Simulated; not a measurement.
# YMgTiS4, one structure, two calculations

Cell: a Materials Project structure (computed, not necessarily an observed phase), atoms as given.

```cif
data_YMgTiS4
_symmetry_space_group_name_H-M 'Imma'
_symmetry_Int_Tables_number 74
_cell_length_a 7.4642
_cell_length_b 7.7710
_cell_length_c 10.7795
_cell_angle_alpha 90.000
_cell_angle_beta 90.000
_cell_angle_gamma 90.000
loop_
_atom_site_label
_atom_site_type_symbol
_atom_site_symmetry_multiplicity
_atom_site_Wyckoff_symbol
_atom_site_fract_x
_atom_site_fract_y
_atom_site_fract_z
Y Y 4 b 0.0000 0.5000 0.5000
Mg Mg 4 e 0.5000 0.7500 0.3729
Ti Ti 4 c 0.2500 0.7500 0.7500
S7 S 8 h 0.5000 0.4738 0.2534
S8 S 8 i 0.7496 0.7500 0.9819
```

One atom of each set is listed; the run and its k-mesh use a cell of 14 atoms with edges of 7.62, 7.62, 7.62 Å.

First run. Computed with an electronic-structure code: DFT, PBE, plane waves and PAW, scalar-relativistic, collinear spin, 420 eV cutoff, Γ-centred 6×6×6 k-points, Fermi–Dirac smearing 0.05 eV. Start moments as typed (μB): 1 on each Ti, none on the rest.

```
site  V_zz (10²¹ V/m²)     η  m (μB)
   Y              2.32  0.49    0.02
  Mg              0.37  0.49    0.01
  Ti             -1.19  0.76    0.71
  S7             -3.46  0.62   -0.01
  S8              3.45  0.45   -0.01
```

Second run. The same atoms and settings, except that the functional is r2SCAN and the cutoff is 500 eV.

(1) Given the first result, estimate the second.

## Answers

(1) 

```tsv
site	V_zz	η	change of V_zz	m (μB)
Y	2.60	0.60	+0.28	0.01
Mg	0.36	0.50	-0.01	0.01
Ti	-5.86	0.05	-4.67	0.80
S7	-3.07	0.47	+0.39	-0.01
S8	3.23	0.21	-0.22	-0.01
```

The largest change of V_zz is on Ti, from -1.19 to -5.86. In per cent, |V_zz| changes by +12 on Y, -11 to -7 on S (all sites that start above 2). Where |V_zz| stays above 0.1, η moves most on Ti, from 0.76 to 0.05. The absolute magnetisation of the cell goes from 2.2 to 2.3 μB.

The run finds no gap above 0.1 eV (a metal, or nearly one), so the gradients can move by 10 % or more with the k-mesh. Without spin–orbit coupling (the program notes it for Y) the gradients can shift by some per cent, and by up to a factor of two, as the program warns. Semilocal functionals can leave a metal where correlation in the d or f shell opens a gap in the real compound, and that would change the values at and beside Ti. All moments are parallel here, as the start or the cell imposes; many such compounds order antiparallel, where fields and spin densities carried over to other atoms largely cancel.
For the first run: The magnetic order is the one that the run reached from its start moments, not necessarily the measured one (the real compound may not order at all).
For the second run: The program didn't check the stability of this electronic state in full, so a lower one may lie near. The magnetic order is the one that the run reached from its start moments, not necessarily the measured one.

Timing: of two timed runs behind this (inputs of 14 atoms), the shorter needed 5.1 min of wall time and the longer 16 min, on one thread of Arm Neoverse V1. Launch command: `dft run input.yaml --threads 1 --pin off --max-ram 3072MiB --backend cpu --events-out ev --progress --plain --runs-dir out`. The hosts were shared, and the program was a development build.
